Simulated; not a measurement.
FeNi:
```
CELL_PARAMETERS angstrom
      2.51297     0.00000     0.00000
      0.00000     2.51297     0.00000
      0.00000     0.00000     3.53482
ATOMIC_POSITIONS crystal
  Fe 0.00000 0.00000 0.00000
  Ni 0.50000 0.50000 0.50000
```
The run started spin-polarised and ended ferromagnetic.

Relaxed with r²SCAN. Special points in fractions of this cell's reciprocal vectors: Γ (0.000, 0.000, 0.000); X (0.000, 0.500, 0.000); M (0.500, 0.500, 0.000); Z (0.000, 0.000, 0.500); R (0.000, 0.500, 0.500); A (0.500, 0.500, 0.500).

**Question.** List the band energies nearest the Fermi level at these points for plane-wave PAW r²SCAN.

**Answer.** In eV from the Fermi level; about four levels below and three above (degenerate sets whole), none deeper than 8.9 eV; … stands for higher levels left out; points with the same levels are listed once.

```tsv
k	below	above
Γ ↑	-2.22 -1.19 -1.02 -1.02	2.44 …
X ↑	-3.04 -2.37 -2.13 -1.81	0.40 0.68 …
M ↑	-1.19 -1.02 -1.02 -0.99	2.34 2.34 …
Z ↑	-2.11 -2.00 -2.00 -1.37	…
R ↑	-1.23 -1.20 -0.53 -0.44	…
A ↑	-2.64 -2.05 -1.18 -0.99	7.79 7.79 …
Γ ↓	-1.38 -1.38 -0.75 -0.61	0.83 2.06 2.06
X ↓	-1.45 -1.40 -0.78 -0.75	1.48 1.62 1.76
M ↓	-4.42 -4.08 -3.52 -3.52	0.78 1.08 1.73 1.73
Z ↓	-1.27 -1.01 -1.01 -0.55	0.81 1.23 1.23
R ↓	-1.26 -0.91 -0.90 -0.33	0.91 2.01 2.11
A ↓	-2.49 -1.64 -1.64 -0.61	0.78 1.86 2.72
```

Space group P4/mmm (L1₀ or tetragonal B2). The first step of the workflow began from a Materials Project structure, measured or hypothetical; the Crystallography Open Database files this formula in space group No. 123, but the cells were not matched. Whether it is the stable phase at ambient conditions was not checked. The cell was relaxed with r²SCAN under the symmetry of its start; whether a distortion lowers the energy is not shown. The final state is ferromagnetic, chosen from 5 collinear starts compared on coarse meshes (ties went to the first, and starts can fall back to one state), not a proven ground state. Other orbital occupations within this spin state were not tried. For itinerant 3d metals, meta-GGAs of the SCAN family and hybrids are commonly reported to give too large moments.

Potentials: the later of the program's two PAW sets.
